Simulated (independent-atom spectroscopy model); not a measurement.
**Electron backscattering and penetration of FeAg₂Sn₃S₈**

Material: FeAg₂Sn₃S₈, density 4.892 g/cm³ (from a DFT-relaxed cell). Monte Carlo simulation with 6000 electron tracks, free-atom Dirac elastic cross sections and the Joy-Luo stopping power; no straggling, secondaries or channelling.

Input settings:

```yaml
task: "sem"
elements: ["Fe", "Ag", "Sn", "S"]
counts: [1, 2, 3, 8]
density: 4.892   # g/cm^3
beam_energy: [20, 25, 50]   # keV
tilt: 60   # deg
```

Beam tilt 60° from the normal.

```
beam (keV)  backscatter coefficient  mean exit energy / beam energy  depth holding 99 % of tracks (nm)  median deposition depth (nm)  radius holding 90 % of exits (nm)
        20                     0.52                            0.78                               1600                           450                               1100
        25                     0.54                            0.80                               2400                           650                               1500
        50                     0.55                            0.80                               7900                          2100                               4600
```

Run: 2.5 s of CPU time on 1 thread of Intel(R) Xeon(R) Processor @ 2.60GHz (shared host), peak memory 0.87 GiB.
